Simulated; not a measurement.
input.yaml:

```yaml
crystal:
  lattice:
    - [0.0, 3.3854275047, 3.3854275047]
    - [3.3854275047, 0.0, 3.3854275047]
    - [3.3854275047, 3.3854275047, 0.0]
  atoms:
    - { symbol: Pa, position: [0.75, 0.75, 0.75], spin: 0.88 }
    - { symbol: Pa, position: [0.5, 0.5, 0.5], spin: 0.88 }
    - { symbol: Pd, position: [0.0, 0.0, 0.0] }
    - { symbol: Pd, position: [0.25, 0.25, 0.25] }
basis:
  ecutwfc: 420
  ecutrho_ratio: 4
kpoints:
  mp_grid: { grid: [10, 10, 10] }
hamiltonian:
  xc: pbe
scf:
  occupations: { method: gaussian, width: 0.05 }
output:
  forces: true
  stress: true
  eigenvalues: true
  populations: true
magnetization:
  spin_polarized: true
```

The structure was built from a prototype; whether the compound forms in it isn't claimed.

Output, machine lines left out:

```
band count auto-derived: 49 (N_el = 62.0; filled up to band 31; 39 by the electrons, moments and atoms)
Pseudopotentials: kind: paw
Pseudopotential: Pa, paw, valence charge 13, recommended cutoff 420 eV (normal), Pa.paw
Pseudopotential: Pd, paw, valence charge 18, recommended cutoff 420 eV (normal), Pd.paw
Crystal: 4 atoms, lattice volume = 77.602 Å³
Basis set: ecut = 420 eV, 1471 PW (Γ), exchange–correlation on 72×72×72 points (8 copies of the dense FFT grid, shifted against one another)
Bands: 49, of which v1, the nominal top of the filled ones, is band 31 counted from 1 (30 counted from 0)
Symmetry: 48 space group operations
Space group: Fd-3m (ITA 227), of the structure as read, at distance tolerance 4.3e-5 Å
Magnetic group: BNS 227.128 (UNI 1630), of the structure as read, at distance tolerance 4.3e-5 Å
k-points: 47 of 1000
Initial density: superposition of atomic densities (chi_scale 0.1, normalization cell)
Starting moments: Σ|m| = 1.76 μB on 2 of 4 sites
Initial wavefunctions: pseudopotential atomic-orbital guess
Functional: x = pbe(κ = 0.804, μ = 0.21951), c = pbe(β = 0.06672)
```

```
SCF iter   1: F=—  HF=-41255.124203 eV  |F-HF|=—  |Δ(HF+E_count)|=         —  Δρ=1.42e-1 (↑1.37e-1 ↓1.42e-1)  dr2=1.02e2  dr2_m=8.37e-1  M=1.166 μB ∫|m|=1.176 μB
Mixer restart at iter 1: flushing history
SCF iter   2: F=—  HF=-41244.051045 eV  |F-HF|=—  |Δ(HF+E_count)|=    1.11e1  Δρ=3.98e-2 (↑3.98e-2 ↓3.12e-2)  dr2=4.38e0  dr2_m=2.48e-1  M=1.503 μB ∫|m|=1.515 μB
SCF iter   3: F=—  HF=-41243.420598 eV  |F-HF|=—  |Δ(HF+E_count)|=   6.30e-1  Δρ=2.26e-2 (↑2.26e-2 ↓1.60e-2)  dr2=7.62e-1  dr2_m=6.29e-2  M=1.656 μB ∫|m|=1.674 μB
SCF iter   4: F=—  HF=-41243.304099 eV  |F-HF|=—  |Δ(HF+E_count)|=   1.16e-1  Δρ=5.23e-3 (↑5.23e-3 ↓3.94e-3)  dr2=2.10e-2  dr2_m=8.36e-3  M=1.923 μB ∫|m|=1.961 μB
SCF iter   5: F=—  HF=-41243.332093 eV  |F-HF|=—  |Δ(HF+E_count)|=   2.80e-2  Δρ=2.63e-3 (↑2.63e-3 ↓1.11e-3)  dr2=1.85e-2  dr2_m=8.23e-4  M=1.975 μB ∫|m|=2.026 μB
SCF iter   6: F=—  HF=-41243.350312 eV  |F-HF|=—  |Δ(HF+E_count)|=   1.82e-2  Δρ=1.84e-3 (↑1.84e-3 ↓1.79e-3)  dr2=2.58e-2  dr2_m=2.36e-5  M=1.991 μB ∫|m|=2.053 μB
SCF iter   7: F=—  HF=-41243.351501 eV  |F-HF|=—  |Δ(HF+E_count)|=   1.19e-3  Δρ=5.49e-4 (↑4.68e-4 ↓5.49e-4)  dr2=2.36e-3  dr2_m=5.93e-6  M=1.995 μB ∫|m|=2.061 μB
SCF iter   8: F=—  HF=-41243.350997 eV  |F-HF|=—  |Δ(HF+E_count)|=   5.04e-4  Δρ=1.64e-4 (↑1.64e-4 ↓1.38e-4)  dr2=1.00e-4  dr2_m=2.13e-6  M=1.995 μB ∫|m|=2.060 μB
SCF iter   9: F=—  HF=-41243.351125 eV  |F-HF|=—  |Δ(HF+E_count)|=   1.28e-4  Δρ=5.65e-5 (↑5.65e-5 ↓4.90e-5)  dr2=1.72e-5  dr2_m=3.67e-7  M=1.994 μB ∫|m|=2.059 μB
SCF iter  10: F=—  HF=-41243.351123 eV  |F-HF|=—  |Δ(HF+E_count)|=   1.55e-6  Δρ=6.69e-6 (↑6.69e-6 ↓3.67e-6)  dr2=8.91e-8  dr2_m=5.29e-9  M=1.994 μB ∫|m|=2.059 μB
SCF iter  11: F=-41243.351123 eV  HF=-41243.351123 eV  |F-HF|=7.38e-8  |Δ(HF+E_count)|=   8.42e-8  Δρ=5.03e-6 (↑5.03e-6 ↓2.67e-6)  dr2=8.32e-8  dr2_m=1.09e-9  M=1.994 μB ∫|m|=2.059 μB
```

```
SCF 1 converged in 11 iterations: F = -41243.351123 eV  dr2 = 8.32e-8
SCF converged after 11 iterations
Magnetization: 1.9942 μB (31.9971 up, 30.0029 down)
Absolute magnetization: 2.0594 μB (∫|ρ↑−ρ↓|, with the PAW one-centre terms)
Per-site moments (μB) at R_I (Å): [(0.79194, 1.20939), (0.79194, 1.20939), (0.00729, 1.20939), (0.00729, 1.20939)]
Free energy (F): -41243.351123 eV
E sigma→0 (E₀):  -41243.348167 eV
Entropy (-TS):   -0.005913 eV (-1.478 meV/atom)
Fermi energy:    21.072093 eV
--- Forces (eV/Å), atoms counted from 1 ---
  atom   1  Pa     0.00000000     0.00000000     0.00000000
  atom   2  Pa     0.00000000     0.00000000     0.00000000
  atom   3  Pd     0.00000000     0.00000000     0.00000000
  atom   4  Pd     0.00000000     0.00000000     0.00000000
--- Stress (GPa, compression-positive) ---
        2.816136       0.000000       0.000000
        0.000000       2.816136       0.000000
        0.000000       0.000000       2.816136
  P = ⅓ Tr σ = 2.8161 GPa (28.161 kbar)
--- Löwdin populations: 4 sites ---
  site symbol       q [e]    m [muB]
     0     Pa     13.8693     0.9929
     1     Pa     13.8693     0.9929
     2     Pd     17.0113     0.0097
     3     Pd     17.0113     0.0097
```

In short (PBE): pressure 2.8 GPa, gap on the mesh zero (metallic), site spin moments Pa 0.79 μB.

Scalar-relativistic only: spin–orbit splittings of the heavy atoms' levels are missing. Site moments are of spin, integrated over atomic spheres. The moments were started parallel, and the real magnetic order may be another.

Time and hardware: of two timed runs behind this (inputs of 4 atoms), the shorter took 36 s of wall time and the longer 1.9 min, on 2 threads (processor not recorded). Among them: PBE single point, 36 s. The program was a development build.
